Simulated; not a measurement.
Relaxed-ion elastic tensor of MgSiN2 in space group Pna2_1 (No. 33; N on 4a, N on 4a, Si on 4a, Mg on 4a) in GPa (Voigt order), the unnamed program at the PBEsol level (PAW); density 3.13 g/cm³, 10.66 Å³ per atom.

```
 309   148  74.9   0.0   0.0   0.0
 148   302   116   0.0   0.0   0.0
74.9   116   318   0.0   0.0   0.0
 0.0   0.0   0.0   121   0.0   0.0
 0.0   0.0   0.0   0.0  84.3   0.0
 0.0   0.0   0.0   0.0   0.0   129
```

Problem. Is the crystal mechanically stable?

Solution. Yes: the smallest eigenvalue of C is 84.3 GPa.

Problem. Work out the Voigt, Reuss and Hill averages.

Solution. K_V = 178, K_R = 177, K_H = 178; G_V = 106, G_R = 101, G_H = 104 GPa.

Problem. Give Young's modulus, Poisson's ratio, Pugh's ratio and the universal anisotropy index.

Solution. E = 9KG/(3K + G) = 260 GPa; ν = 0.26; K/G = 1.72 (near the Pugh limit of 1.75, no verdict); A_U = 5G_V/G_R + K_V/K_R − 6 = 0.26.

Problem. Estimate the sound speeds and the Debye temperature.

Solution. v_l = √((K + 4G/3)/ρ) = 10000 m/s, v_t = √(G/ρ) = 5750 m/s, mean 6390 m/s; Θ = (h/k)(3n/4πV)^(1/3) v_m = 865 K.

Problem. Solve the Christoffel equation for the three sound speeds along x, y, z.

Solution. Eigenvalues of C_ijkl n_j n_l equal ρv² (piezoelectric stiffening left out). In km/s, slowest first: x 5.19, 6.41, 9.93; y 6.23, 6.41, 9.82; z 5.19, 6.23, 10.08.

Problem. How much does each axis shrink under pressure?

Solution. Linear compressibilities β_i = Σ_j S_ij (j = 1 to 3): x 2.0, y 1.5, z 2.1 per TPa.

Symmetry was held in the PBEsol relaxation; of distortions, only those at the zone centre were tested.

Potentials: the later of the program's two PAW sets.
